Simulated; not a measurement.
A starting guess for MgTiNO:

```xyz
4
Lattice="2.9889 0.0000 0.0000 0.0000 2.9889 0.0000 0.0000 0.0000 4.2270" Properties=species:S:1:pos:R:3 pbc="T T T"
Ti     0.0000     0.0000     0.0000
N      1.4945     1.4945     0.0000
Mg     1.4945     1.4945     2.1277
O      0.0000     0.0000     2.1277
```

Spin-polarised; directions of the starting spins, atom by atom: ↑ 0 0 0.

**Question.** What pressure and largest force component does PBE in a plane-wave PAW code find here?

**Answer.** 5.6 GPa and 0.17 eV/Å.

**Question.** Cell and atoms are relaxed under the start's symmetry. What changes?

**Answer.** The volume grows by 2.9 % and the energy changes by -12 meV/atom; space group P4/mmm (from P4mm). Structure at the end of this first relaxation, on a coarse k-mesh:
```xyz
4
Lattice="2.9793 0.0000 0.0000 0.0000 2.9793 0.0000 0.0000 0.0000 4.3772" Properties=species:S:1:pos:R:3 pbc="T T T"
Ti     0.0000     0.0000     0.0074
N      1.4897     1.4897     0.0074
Mg     1.4897     1.4897     2.1960
O      0.0000     0.0000     2.1960
```

The start of the workflow was typed in or built on a structure type; neither database checked (COD, Materials Project) lists it. Whether it is the stable phase at ambient conditions was not checked. The cell was relaxed with PBE under the symmetry of its start; its stability against distortions is not shown here. The workflow began spin-polarised and lost its moments.

Potentials: the later of the program's two PAW sets.
